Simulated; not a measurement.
Input, command and steps of a relaxation.

```yaml
crystal:
  lattice:
    - [6.4873717182, 0.0, 0.0]
    - [-3.2436858591, 5.6182287117, 0.0]
    - [0.0, 0.0, 7.1370349719]
  atoms:
    - { symbol: Ba, position: [0.465, 0.0, 0.3333333333] }
    - { symbol: Ba, position: [0.0, 0.465, 0.6666666667] }
    - { symbol: Ba, position: [0.535, 0.535, 0.0] }
    - { symbol: Al, position: [0.415, 0.272, 0.213] }
    - { symbol: Al, position: [0.728, 0.143, 0.5463333333] }
    - { symbol: Al, position: [0.857, 0.585, 0.8796666667] }
    - { symbol: Al, position: [0.272, 0.415, 0.787] }
    - { symbol: Al, position: [0.143, 0.728, 0.4536666667] }
    - { symbol: Al, position: [0.585, 0.857, 0.1203333333] }
basis:
  ecutwfc: 420
kpoints:
  mp_grid: { grid: [3, 3, 4] }
hamiltonian:
  xc: pbe
scf:
  occupations: { method: gaussian, width: 0.1 }
  lower_state_search: "off"
output:
  forces: true
  stress: true
  eigenvalues: true
relax:
  adjacent_minimum: "off"
  f_tol: 0.04
  max_steps: 70
  cell: { stress_tol: 0.4 }
```

```bash
dft run input.yaml --threads 1 --pin off --max-ram 2560MiB --backend cpu --events-out ev --progress --plain --runs-dir out
```

All numbers below come from an electronic-structure code, DFT PBE, scalar-relativistic, plane waves, PAW.

Of 15 frames 10 are shown, positions in Å and forces in eV/Å; the SCF threshold varies from step to step. Steps run on the plane waves of an earlier cell, with a Pulay correction in the pressure. The basis is chosen afresh for the last frame, the zero of the energies, and at times for earlier ones too; energy and pressure step there, also at an unchanged geometry. Here that happened at step 15 (-3 meV/atom, 0.1 GPa); the frames before carry an error of that size.

```xyz
9
Lattice="6.4874 0.0000 0.0000 -3.2437 5.6182 0.0000 0.0000 0.0000 7.1370" Properties=species:S:1:pos:R:3:forces:R:3 pbc="T T T" step=1 free_energy_over_end_meV_per_atom=5916.90 pressure_GPa=54.89
Ba    3.0166    0.0000    2.3790   -0.8157    0.0000    0.0000
Ba   -1.5083    2.6125    4.7580    0.4079   -0.7064    0.0000
Ba    1.7354    3.0058    0.0000    0.4079    0.7064    0.0000
Al    1.8100    1.5282    1.5202   -5.8891    0.3206    3.8206
Al    4.2590    0.8034    3.8992    2.6669   -5.2604    3.8206
Al    3.6621    3.2867    6.2782    3.2222    4.9398    3.8206
Al    0.4184    2.3316    5.6168    3.2222   -4.9398   -3.8206
Al   -1.4337    4.0901    3.2378   -5.8891   -0.3206   -3.8206
Al    1.0153    4.8148    0.8588    2.6669    5.2604   -3.8206
9
Lattice="6.9977 0.0000 0.0000 -3.4989 6.0602 0.0000 0.0000 0.0000 7.7144" Properties=species:S:1:pos:R:3:forces:R:3 pbc="T T T" step=3 free_energy_over_end_meV_per_atom=3000.21 pressure_GPa=18.46
Ba    3.2398    0.0000    2.5715    0.5259    0.0000    0.0000
Ba   -1.6199    2.8058    5.1429   -0.2630    0.4555    0.0000
Ba    1.8789    3.2544    0.0000   -0.2630   -0.4555    0.0000
Al    1.6374    1.6679    1.8364   -3.8126    0.1437    2.1499
Al    4.7346    0.5841    4.4079    1.7819   -3.3737    2.1499
Al    4.1246    3.8083    6.9793    2.0307    3.2300    2.1499
Al    0.6257    2.2519    5.8780    2.0307   -3.2300   -2.1499
Al   -1.8615    4.3924    3.3065   -3.8126   -0.1437   -2.1499
Al    1.2358    5.4761    0.7351    1.7819    3.3737   -2.1499
9
Lattice="7.1494 0.0000 0.0000 -3.5747 6.1916 0.0000 0.0000 0.0000 7.8727" Properties=species:S:1:pos:R:3:forces:R:3 pbc="T T T" step=4 free_energy_over_end_meV_per_atom=2216.86 pressure_GPa=11.00
Ba    3.3373    0.0000    2.6242    0.3679    0.0000    0.0000
Ba   -1.6687    2.8902    5.2485   -0.1840    0.3187    0.0000
Ba    1.9061    3.3014    0.0000   -0.1840   -0.3187    0.0000
Al    1.4902    1.6901    1.9864   -3.0527   -0.2748    1.9577
Al    4.9407    0.4455    4.6107    1.7644   -2.5063    1.9577
Al    4.2933    4.0560    7.2349    1.2884    2.7812    1.9577
Al    0.7185    2.1356    5.8862    1.2884   -2.7812   -1.9577
Al   -2.0845    4.5015    3.2620   -3.0527    0.2748   -1.9577
Al    1.3660    5.7461    0.6378    1.7644    2.5063   -1.9577
9
Lattice="7.3419 0.0000 0.0000 -3.6709 6.3583 0.0000 0.0000 0.0000 8.0527" Properties=species:S:1:pos:R:3:forces:R:3 pbc="T T T" step=6 free_energy_over_end_meV_per_atom=1156.32 pressure_GPa=3.05
Ba    3.5250    0.0000    2.6842    0.2609    0.0000    0.0000
Ba   -1.7625    3.0527    5.3685   -0.1304    0.2259    0.0000
Ba    1.9085    3.3055    0.0000   -0.1304   -0.2259    0.0000
Al    1.1728    1.6603    2.2844   -1.9373   -0.6564    1.6333
Al    5.3176    0.1855    4.9687    1.5371   -1.3495    1.6333
Al    4.5224    4.5124    7.6529    0.4002    2.0059    1.6333
Al    0.8515    1.8459    5.7683    0.4002   -2.0059   -1.6333
Al   -2.4981    4.6979    3.0840   -1.9373    0.6564   -1.6333
Al    1.6466    6.1727    0.3998    1.5371    1.3495   -1.6333
9
Lattice="7.3883 0.0000 0.0000 -3.6942 6.3985 0.0000 0.0000 0.0000 8.0686" Properties=species:S:1:pos:R:3:forces:R:3 pbc="T T T" step=7 free_energy_over_end_meV_per_atom=789.13 pressure_GPa=0.66
Ba    3.6072    0.0000    2.6895    0.2978    0.0000    0.0000
Ba   -1.8036    3.1239    5.3791   -0.1489    0.2579    0.0000
Ba    1.8906    3.2746    0.0000   -0.1489   -0.2579    0.0000
Al    1.0134    1.6107    2.4272   -1.4739   -0.7024    1.3280
Al    5.4867    0.0723    5.1168    1.3453   -0.9252    1.3280
Al    4.5824    4.7155    7.8063    0.1286    1.6276    1.3280
Al    0.8882    1.6829    5.6414    0.1286   -1.6276   -1.3280
Al   -2.6808    4.7878    2.9518   -1.4739    0.7024   -1.3280
Al    1.7926    6.3262    0.2623    1.3453    0.9252   -1.3280
9
Lattice="7.3477 0.0000 0.0000 -3.6738 6.3633 0.0000 0.0000 0.0000 7.9118" Properties=species:S:1:pos:R:3:forces:R:3 pbc="T T T" step=9 free_energy_over_end_meV_per_atom=307.19 pressure_GPa=-1.16
Ba    3.7161    0.0000    2.6373    0.2260    0.0000    0.0000
Ba   -1.8580    3.2182    5.2745   -0.1130    0.1957    0.0000
Ba    1.8158    3.1451    0.0000   -0.1130   -0.1957    0.0000
Al    0.6894    1.4005    2.6147   -0.7810   -0.3682    0.2130
Al    5.7901   -0.1033    5.2520    0.7094   -0.4923    0.2130
Al    4.5421    5.0660    7.8893    0.0716    0.8605    0.2130
Al    0.8682    1.2973    5.2971    0.0716   -0.8605   -0.2130
Al   -2.9845    4.9627    2.6598   -0.7810    0.3682   -0.2130
Al    2.1163    6.4665    0.0226    0.7094    0.4923   -0.2130
9
Lattice="7.3145 0.0000 0.0000 -3.6573 6.3346 0.0000 0.0000 0.0000 7.6741" Properties=species:S:1:pos:R:3:forces:R:3 pbc="T T T" step=10 free_energy_over_end_meV_per_atom=180.83 pressure_GPa=-1.65
Ba    3.6156    0.0000    2.5580    0.1076    0.0000    0.0000
Ba   -1.8078    3.1312    5.1160   -0.0538    0.0932    0.0000
Ba    1.8494    3.2033    0.0000   -0.0538   -0.0932    0.0000
Al    0.4711    1.3505    2.4870   -0.6679   -0.1419    0.0380
Al    5.9094   -0.2672    5.0450    0.4569   -0.5075    0.0380
Al    4.5913    5.2513    7.6030    0.2111    0.6494    0.0380
Al    0.9340    1.0833    5.1870    0.2111   -0.6494   -0.0380
Al   -3.1861    4.9841    2.6290   -0.6679    0.1419   -0.0380
Al    2.2521    6.6018    0.0710    0.4569    0.5075   -0.0380
9
Lattice="7.2610 0.0000 0.0000 -3.6305 6.2882 0.0000 0.0000 0.0000 6.9998" Properties=species:S:1:pos:R:3:forces:R:3 pbc="T T T" step=12 free_energy_over_end_meV_per_atom=20.69 pressure_GPa=-0.62
Ba    3.5191    0.0000    2.3333    0.0699    0.0000    0.0000
Ba   -1.7596    3.0476    4.6665   -0.0350    0.0606    0.0000
Ba    1.8710    3.2406    0.0000   -0.0350   -0.0606    0.0000
Al    0.1628    1.3357    2.2531   -0.2250    0.0267    0.0470
Al    6.0229   -0.5268    4.5864    0.0894   -0.2081    0.0470
Al    4.7058    5.4794    6.9197    0.1356    0.1815    0.0470
Al    1.0753    0.8088    4.7467    0.1356   -0.1815   -0.0470
Al   -3.4677    4.9526    2.4134   -0.2250   -0.0267   -0.0470
Al    2.3924    6.8151    0.0802    0.0894    0.2081   -0.0470
9
Lattice="7.2425 0.0000 0.0000 -3.6212 6.2721 0.0000 0.0000 0.0000 6.8111" Properties=species:S:1:pos:R:3:forces:R:3 pbc="T T T" step=13 free_energy_over_end_meV_per_atom=2.83 pressure_GPa=0.11
Ba    3.6265    0.0000    2.2704   -0.0092    0.0000    0.0000
Ba   -1.8132    3.1406    4.5408    0.0046   -0.0079    0.0000
Ba    1.8080    3.1315    0.0000    0.0046    0.0079    0.0000
Al   -0.0025    1.3409    2.2729   -0.0044    0.0519   -0.0100
Al    6.0824   -0.6727    4.5433   -0.0428   -0.0297   -0.0100
Al    4.7838    5.6039    6.8137    0.0471   -0.0222   -0.0100
Al    1.1625    0.6683    4.5382    0.0471    0.0222    0.0100
Al   -3.6237    4.9312    2.2678   -0.0044   -0.0519    0.0100
Al    2.4612    6.9448   -0.0025   -0.0428    0.0297    0.0100
9
Lattice="7.1815 0.0000 0.0000 -3.5907 6.2194 0.0000 0.0000 0.0000 6.8997" Properties=species:S:1:pos:R:3:forces:R:3 pbc="T T T" step=15 free_energy_over_end_meV_per_atom=0.00 pressure_GPa=0.08
Ba    3.5910    0.0000    2.2999    0.0000    0.0000    0.0000
Ba   -1.7955    3.1099    4.5998    0.0000    0.0000    0.0000
Ba    1.7952    3.1094    0.0000    0.0000    0.0000    0.0000
Al   -0.0003    1.3445    2.3002   -0.0001   -0.0224   -0.0014
Al    6.0173   -0.6725    4.6001    0.0195    0.0111   -0.0014
Al    4.7553    5.5474    6.9000   -0.0194    0.0113   -0.0014
Al    1.1645    0.6720    4.5995   -0.0194   -0.0113    0.0014
Al   -3.5911    4.8749    2.2996   -0.0001    0.0224    0.0014
Al    2.4266    6.8919   -0.0003    0.0195   -0.0111    0.0014
```

The start puts this composition into another compound's structure type, which needn't suit it. At the end the space group is P6_422 (tolerance 0.05 Å).

The run took 92 s on 1 thread of Intel(R) Xeon(R) 6975P-C (Granite Rapids), with other jobs on the host, peak memory 0.49 GiB.

The k mesh is coarse.